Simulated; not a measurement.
A starting guess for Ag:

```xyz
1
Lattice="2.7790 0.0000 0.0000 -1.3895 2.4067 0.0000 0.0000 0.0000 2.5845" Properties=species:S:1:pos:R:3 pbc="T T T"
Ag     0.0000     0.0000     0.0000
```

Problem. What pressure does PBE (plane waves, PAW) find here?

Solution. 12.5 GPa.

Problem. Cell and atoms are relaxed under the start's symmetry. What changes?

Solution. The volume grows by 12.3 % and the energy changes by -91 meV/atom; space group P6/mmm. Structure at the end of this first relaxation, on a 14×14×13 k-mesh:
```xyz
1
Lattice="2.8460 0.0000 0.0000 -1.4230 2.4647 0.0000 0.0000 0.0000 2.7669" Properties=species:S:1:pos:R:3 pbc="T T T"
Ag     0.0000     0.0000     0.0000
```

The start of the workflow was typed in or built on a structure type; neither database checked (COD, Materials Project) lists it. It is not the phase usual at ambient conditions (space group No. 225). Symmetry was held in the PBE relaxation; its stability against distortions is not shown here. The run is not spin-polarised.

Potentials: the later of the program's two PAW sets.
